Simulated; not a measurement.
The relaxed structure here is a generated cell of Be: the first start was made by placing the elements on the sites of a structure type, and the end was not matched to a known phase here, so it may be hypothetical. Known forms of Be include space group No. 194.

The end point of a relaxation of Be. Level of theory: r2SCAN (plane waves to 500 eV, PAW, scalar-relativistic).

```xyz
1
Lattice="-1.2501 1.2501 1.2501 1.2501 -1.2501 1.2501 1.2501 1.2501 -1.2501" Properties=species:S:1:pos:R:3 pbc="T T T"
Be     0.0000     0.0000     0.0000
```

Task: Determine the symmetry and give the standard cell with its independent sites.

Result: Space group Im-3m (No. 229); a = 2.500 Å, b = 2.500 Å, c = 2.500 Å, α = 90.00°, β = 90.00°, γ = 90.00°

| atom | site | symmetry | x | y | z |
|---|---|---|---|---|---|
| Be | 2a | m-3m | 0.0000 | 0.0000 | 0.0000 |

This is the bcc (W type).

Task: Give the shortest distances between elements (the closest pairs, up to four, under 3.6 Å).

Result: Be–Be 2.17 Å.

```yaml
volume_per_atom: 7.81 Å³
band_gap: no gap (metallic)
Density of states at the Fermi level: about 0.074 states/eV/atom (0.05 eV Fermi–Dirac broadening, 26×26×26 k-mesh)
```

No spin polarisation in the result.

The run could not lose the symmetry of its start: the end is stationary, and may be a saddle point rather than a minimum.

It was reached from a disturbed copy of a Pm-3m (No. 221) cell (simple cubic type), against which it lies -0.96 eV/atom.
